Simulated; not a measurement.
A starting guess for Ru:

```
CELL_PARAMETERS angstrom
      2.70000     0.00000     0.00000
     -1.35000     2.33827     0.00000
      0.00000     0.00000     4.27680
ATOMIC_POSITIONS crystal
  Ru 0.33333 0.66667 0.75000
  Ru 0.66667 0.33333 0.25000
```

Problem. What pressure does the unnamed program at the PBEsol level (PAW) find here?

Solution. -4.4 GPa.

Problem. Cell and atoms are relaxed under the start's symmetry. What changes?

Solution. The volume shrinks by 1.3 % and the energy changes by -3 meV/atom; space group P6_3/mmc. Structure at the end of this relaxation, on a 14×14×8 k-mesh:
```
CELL_PARAMETERS angstrom
      2.69216     0.00000     0.00000
     -1.34608     2.33148     0.00000
      0.00000     0.00000     4.24621
ATOMIC_POSITIONS crystal
  Ru 0.33333 0.66667 0.75000
  Ru 0.66667 0.33333 0.25000
```

The PBEsol relaxation kept the symmetry of its start. The run is not spin-polarised.

Potentials: the earlier of the program's two PAW sets. The files were generated under PBE; for other functionals the program regenerates the frozen cores, and for LDA and PBEsol the local potential too.
